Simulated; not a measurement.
HgO:
```cif
data_Hg3O3
_chemical_formula_sum 'Hg3 O3'
_space_group_name_H-M_alt 'P 1'
_space_group_IT_number 1
_cell_length_a 3.80977
_cell_length_b 3.80977
_cell_length_c 9.01380
_cell_angle_alpha 90.000
_cell_angle_beta 90.000
_cell_angle_gamma 120.000
loop_
_space_group_symop_operation_xyz
  'x, y, z'
loop_
_atom_site_label
_atom_site_type_symbol
_atom_site_fract_x
_atom_site_fract_y
_atom_site_fract_z
_atom_site_occupancy
Hg1 Hg 0.20747 0.20747 0.50000 1
Hg2 Hg 0.79253 0.00000 0.83333 1
Hg3 Hg 0.00000 0.79253 0.16667 1
O1 O 0.58557 0.58557 0.00000 1
O2 O 0.41443 0.00000 0.33333 1
O3 O 0.00000 0.41443 0.66667 1
```

Relaxed with PBE.

Problem. Which orbitals make up the states near the band edges at the PBE level (PAW)?

Solution. Top 1 eV of the valence band: O 2p 82 %, Hg 5d 12 %. Bottom 1 eV of the conduction band: O 2p 42 %, Hg 6s 31 %, Hg 5d 15 %, O 2s 8 %. Projections are on Löwdin-orthogonalised atomic valence shells; empty p or d shells of many metals are not among them.

Problem. Tabulate the density of states.

Solution. States/eV per cell of 6 atoms, in 0.25 eV bins, energy from the valence-band maximum.

```csv
E (eV),total,Hg 5d,O 2p,Hg 6s
-7.45,0.00,0.00,0.00,0.00
-7.20,4.64,2.85,1.56,0.20
-6.95,3.13,1.90,1.05,0.10
-6.70,2.41,1.47,0.78,0.05
-6.45,4.15,2.69,1.18,0.09
-6.20,8.41,6.27,1.75,0.12
-5.95,7.63,6.33,1.14,0.08
-5.70,13.74,11.70,1.82,0.12
-5.45,5.71,4.96,0.59,0.10
-5.20,18.35,16.94,0.96,0.33
-4.95,29.80,28.95,0.54,0.18
-4.70,21.53,21.03,0.26,0.07
-4.45,0.48,0.41,0.03,0.01
-4.20,0.00,0.00,0.00,0.00
-3.95,0.00,0.00,0.00,0.00
-3.70,0.00,0.00,0.00,0.00
-3.45,0.64,0.11,0.23,0.26
-3.20,4.42,0.89,1.78,1.57
-2.95,5.65,1.22,2.43,1.79
-2.70,7.54,1.55,3.56,2.15
-2.45,5.93,1.32,2.81,1.62
-2.20,2.73,0.43,1.80,0.40
-1.95,4.35,0.54,3.23,0.39
-1.70,5.76,0.65,4.47,0.41
-1.45,7.16,0.68,5.65,0.56
-1.20,3.82,0.34,3.02,0.30
-0.95,0.62,0.08,0.49,0.02
-0.70,6.64,0.84,5.43,0.13
-0.45,9.59,1.17,7.93,0.24
-0.20,6.05,0.76,4.98,0.19
0.05,1.10,0.13,0.91,0.04
0.30,0.00,0.00,0.00,0.00
0.55,0.00,0.00,0.00,0.00
0.80,0.00,0.00,0.00,0.00
1.05,0.00,0.00,0.00,0.00
1.30,0.00,0.00,0.00,0.00
1.55,0.04,0.01,0.02,0.01
1.80,0.45,0.09,0.20,0.11
2.05,0.64,0.11,0.27,0.19
2.30,0.73,0.10,0.30,0.24
2.55,0.80,0.10,0.31,0.29
2.80,1.08,0.12,0.41,0.41
3.05,1.35,0.14,0.49,0.54
3.30,1.89,0.17,0.63,0.79
3.55,2.13,0.18,0.69,0.89
3.80,2.31,0.17,0.72,0.93
4.05,3.12,0.21,0.92,1.21
4.30,2.15,0.13,0.60,0.78
4.55,2.13,0.12,0.54,0.67
4.80,2.31,0.12,0.58,0.71
5.05,2.28,0.12,0.60,0.71
5.30,3.24,0.13,0.72,0.79
5.55,1.38,0.04,0.25,0.26
5.80,2.99,0.08,0.48,0.46
6.05,2.70,0.05,0.31,0.28
6.30,1.90,0.02,0.17,0.14
```

Space group P3_121. The first step of the workflow began from a Materials Project structure, measured or hypothetical; the Crystallography Open Database copy checked does not list it. COD files the formula under space group No. 44, 62, so this cell is another polymorph or a model. Whether it is the stable phase at ambient conditions was not checked. The PBE relaxation kept the symmetry of its start; whether a distortion lowers the energy is not shown. A crystal of weakly bound chains computed without a dispersion correction: the cell and the soft elastic constants depend strongly on that. Scalar-relativistic: spin–orbit coupling is off unless named, which matters more the heavier the elements.

Potentials: the later of the program's two PAW sets.
